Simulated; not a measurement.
AlRu in space group Cmcm (No. 63; Al on 4c, Ru on 4c) at seven volumes, the unnamed program at the PBEsol level (PAW), shape and atoms relaxed at each. One row is withheld.

| V (Å³/atom) | P (GPa) |
|---|---|
| 12.457 | ? |
| 12.868 | 13.92 |
| 13.278 | 6.40 |
| 13.689 | 0.00 |
| 14.100 | -5.43 |
| 14.510 | -10.01 |
| 14.921 | -13.90 |

**Question.** Fit the shown pressures and predict the withheld one.

**Answer.** Third-order Birch–Murnaghan: P = (3/2)B₀(x^(7/2) − x^(5/2))[1 + (3/4)(B′ − 4)(x − 1)] with x = (V₀/V)^(2/3). Least squares on the six rows gives V₀ = 13.689 Å³/atom, B₀ = 195.8 GPa, B′ = 4.51. At V = 12.457, x = 1.0649 and P = 22.86 GPa. The run itself gave 22.79 GPa.

The start of the workflow was typed in or built on a structure type; neither database checked (COD, Materials Project) lists it. COD files the formula under space group No. 221. Whether it is the stable phase at ambient conditions was not checked. The cell was relaxed with PBEsol under the symmetry of its start; whether a distortion lowers the energy is not shown. The run is not spin-polarised.

Potentials: the earlier of the program's two PAW sets. The files were generated under PBE; for other functionals the program regenerates the frozen cores, and for LDA and PBEsol the local potential too.
